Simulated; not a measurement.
## Relaxation: CuF$_{2}$

Input:

```yaml
crystal:
  lattice:
    - [4.79486884, 0.0, 0.0]
    - [0.0, 4.79486884, 0.0]
    - [0.0, 0.0, 3.25708301]
  atoms:
    - { symbol: Cu, position: [0.0, 0.0, 0.0] }
    - { symbol: Cu, position: [0.5, 0.5, 0.5] }
    - { symbol: F, position: [0.3053, 0.3053, 0.0] }
    - { symbol: F, position: [0.1947, 0.8053, 0.5] }
    - { symbol: F, position: [0.6947, 0.6947, 0.0] }
    - { symbol: F, position: [0.8053, 0.1947, 0.5] }
  symmetry: { tolerance: 0.0003 }
kpoints:
  mp_grid: { grid: [6, 6, 9], shift: [0, 0, 0] }
magnetization:
  spin_polarized: false
scf:
  occupations: { method: fermi_dirac }
  lower_state_search: "off"
hamiltonian:
  pseudopotentials: { kind: paw }
  xc: r2scan
basis:
  ecutwfc: 500
  fft_grid_basis: typed
relax:
  max_steps: 60
  f_tol: 0.03
output:
  forces: true
  stress: true
  eigenvalues: true
  bader: true
  populations: true
  elf: true
  write_potential: true
  volumetric_format: npy
  dos:
    e_range: [-12, 8]
    de: 0.05
    projected: { site_lists: { Cu: [Cu], F: [F] } }
  write_density: true
checkpoint:
  read: saved_state
```

Launch command:

```bash
dft run input.yaml --threads 2 --pin off --max-ram 3584MiB --backend cpu --events-out ev --progress --plain --runs-dir out
```

Origin of the cell: a known structure type with other elements, at an estimated volume, so it need not be a known compound.

The smearing width isn't typed, so it takes its default of 0.1 eV.

The saved state is a converged single point of the same cell.

Steps:

```tsv
step	ΔF (meV/atom)	max force component (eV/Å)	SCF iterations	step was
1	0.0	0.075	5	accepted
2	-0.3	0.073	5	accepted
3	-3.4	0.062	9	accepted
4	-3.7	0.037	8	accepted
5	-4.3	0.004	8	accepted
```

Step 1, with forces in eV/Å:

```xyz
6
Lattice="4.795 0.000 0.000 0.000 4.795 0.000 0.000 0.000 3.257" Properties=species:S:1:pos:R:3:forces:R:3 pbc="T T T" step=1
Cu    0.000    0.000    0.000    0.000    0.000    0.000
Cu    2.397    2.397    1.629    0.000    0.000    0.000
F     1.464    1.464    0.000   -0.075   -0.075    0.000
F     0.934    3.861    1.629    0.075   -0.075    0.000
F     3.331    3.331    0.000    0.075    0.075    0.000
F     3.861    0.934    1.629   -0.075    0.075    0.000
```

Step 2, with forces in eV/Å:

```xyz
6
Lattice="4.795 0.000 0.000 0.000 4.795 0.000 0.000 0.000 3.257" Properties=species:S:1:pos:R:3:forces:R:3 pbc="T T T" step=2
Cu    0.000    0.000    0.000    0.000    0.000    0.000
Cu    2.397    2.397    1.629    0.000    0.000    0.000
F     1.461    1.461    0.000   -0.073   -0.073    0.000
F     0.936    3.859    1.629    0.073   -0.073    0.000
F     3.334    3.334    0.000    0.073    0.073    0.000
F     3.859    0.936    1.629   -0.073    0.073    0.000
```

Step 3, with forces in eV/Å:

```xyz
6
Lattice="4.795 0.000 0.000 0.000 4.795 0.000 0.000 0.000 3.257" Properties=species:S:1:pos:R:3:forces:R:3 pbc="T T T" step=3
Cu    0.000    0.000    0.000    0.000    0.000    0.000
Cu    2.397    2.397    1.629    0.000    0.000    0.000
F     1.366    1.366    0.000    0.062    0.062    0.000
F     1.032    3.763    1.629   -0.062    0.062    0.000
F     3.429    3.429    0.000   -0.062   -0.062    0.000
F     3.763    1.032    1.629    0.062   -0.062    0.000
```

Step 4, with forces in eV/Å:

```xyz
6
Lattice="4.795 0.000 0.000 0.000 4.795 0.000 0.000 0.000 3.257" Properties=species:S:1:pos:R:3:forces:R:3 pbc="T T T" step=4
Cu    0.000    0.000    0.000    0.000    0.000    0.000
Cu    2.397    2.397    1.629    0.000    0.000    0.000
F     1.416    1.416    0.000   -0.037   -0.037    0.000
F     0.982    3.813    1.629    0.037   -0.037    0.000
F     3.379    3.379    0.000    0.037    0.037    0.000
F     3.813    0.982    1.629   -0.037    0.037    0.000
```

Step 5, with forces in eV/Å:

```xyz
6
Lattice="4.795 0.000 0.000 0.000 4.795 0.000 0.000 0.000 3.257" Properties=species:S:1:pos:R:3:forces:R:3 pbc="T T T" step=5
Cu    0.000    0.000    0.000    0.000    0.000    0.000
Cu    2.397    2.397    1.629    0.000    0.000    0.000
F     1.393    1.393    0.000   -0.004   -0.004    0.000
F     1.005    3.790    1.629    0.004   -0.004    0.000
F     3.402    3.402    0.000    0.004    0.004    0.000
F     3.790    1.005    1.629   -0.004    0.004    0.000
```

```
Free energy lowered by  : 4.3 meV/atom
Final pressure          : -11.41 GPa
Relaxation steps listed : 5
Gap on the mesh         : none (metal)
```

Caveats: no moments, though an odd count or open d shells may carry them; the SCF threshold is looser than advised for a stress; the relaxation held the start's symmetry, so the end may be a saddle point.

The run took 84 s on 2 threads of Arm Neoverse V1 (shared host), peak memory 0.65 GiB, from a saved density.
